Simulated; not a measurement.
NaI:
```yaml
crystal:
  lattice:
    - [0.00000, 3.24432, 3.24432]
    - [3.24432, 0.00000, 3.24432]
    - [3.24432, 3.24432, 0.00000]
  atoms:
    - { symbol: Na, position: [0.00000, 0.00000, 0.00000] }
    - { symbol: I, position: [0.50000, 0.50000, 0.50000] }
```

Relaxed with HSE06. Special points in fractions of this cell's reciprocal vectors: Γ (0.000, 0.000, 0.000); X (0.500, 0.000, 0.500); U (0.625, 0.250, 0.625); K (0.375, 0.375, 0.750); L (0.500, 0.500, 0.500); W (0.500, 0.250, 0.750).

### Question
List the band energies nearest the valence-band maximum at these points for HSE06 in a plane-wave PAW code.

### Answer
In eV from the valence-band maximum; about four levels below and three above (degenerate sets whole), none deeper than 8.9 eV; points with the same levels are listed once.

```tsv
k	below	above
Γ	0.00 0.00 0.00	4.65 9.02 9.02 9.02
X	-2.03 -0.79 -0.79	5.53 6.51 11.02
U	-1.74 -1.41 -0.64	6.25 7.71 9.79
L	-2.30 -0.30 -0.30	6.07 8.54 8.54
W	-1.49 -1.49 -0.97	6.90 8.52 8.52
```

Space group Fm-3m (rock salt). The HSE06 relaxation kept the symmetry of its start. The hybrid was solved on a coarse mesh, the path and, where they were found, the r²SCAN edge points; its band edges are the extreme levels among these. Scalar-relativistic: spin–orbit coupling is off unless named, which matters more the heavier the elements.

Potentials: the later of the program's two PAW sets.
